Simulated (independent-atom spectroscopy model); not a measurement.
**V₆Si₅: X-ray fluorescence**

Material: V₆Si₅, density 5.233 g/cm³ (from a DFT-relaxed cell). Calculated with the Sherman equation for a thick sample under monochromatic light: primary fluorescence only, ideal detector. Only a fixed set of main lines is modelled (Kα, Kβ; from Sc Lℓ, Lη, Lα, Lβ1-4,6,15, Lγ1-3; from Gd Mα and Mβ, which are rough), and Siegbahn partners within 80 eV are merged at their weighted mean. Lines under 1 keV or 0.3 % are left out.

Conditions: 30 keV photons, incidence 45°, take-off 45° from the surface.

| energy (keV) | assignment | relative intensity | depth (μm) |
| --- | --- | --- | --- |
| 4.950 | V Kα1,2 | 100.0 | 9.1 |
| 5.427 | V Kβ1,3 | 16.9 | 12 |

The depth is the 1/e sampling depth of each line in this geometry.

No peak is listed for Si: its lines are not excited, lie outside the range or fall under the cut.
